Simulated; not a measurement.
Sn:
```
Sn
1.0
    6.63121     0.00000     0.00000
    0.00000     6.63121     0.00000
    0.00000     0.00000    27.00000
Sn
4
Direct
  0.79328   0.50000   0.50947
  0.20672   0.50000   0.50947
  0.50000   0.79328   0.49053
  0.50000   0.20672   0.49053
```
Free-standing layer in the xy plane with vacuum along z and no interaction between images.

Relaxed with r²SCAN+D4. Special points in fractions of this cell's reciprocal vectors: M (0.500, 0.500, 0.000); Γ (0.000, 0.000, 0.000); X (0.000, 0.500, 0.000).

Question: List the band energies nearest the Fermi level at these points for r²SCAN+D4 in a plane-wave PAW code.

Answer: In eV from the Fermi level; about four levels below and three above (degenerate sets whole), none deeper than 8.9 eV; points with the same levels are listed once.

```
k                          below           above
-  -----------------------------  --------------
M  -1.35 -1.35 -0.27 -0.27 -0.18  2.13 2.96 3.88
Γ  -6.08 -6.08 -3.83 -1.92 -0.99  0.77 0.77 0.93
X        -1.92 -1.78 -1.54 -0.32  0.37 1.42 1.82
```

Space group P-4m2. The layer was typed in or built on a layer type; whether it exists free-standing was not checked. The r²SCAN+D4 relaxation kept the symmetry of its start; its stability against distortions is not shown here. The pairwise dispersion correction was not fitted to metals. Spin–orbit coupling is left out wherever it is not named.

Potentials: the later of the program's two PAW sets.
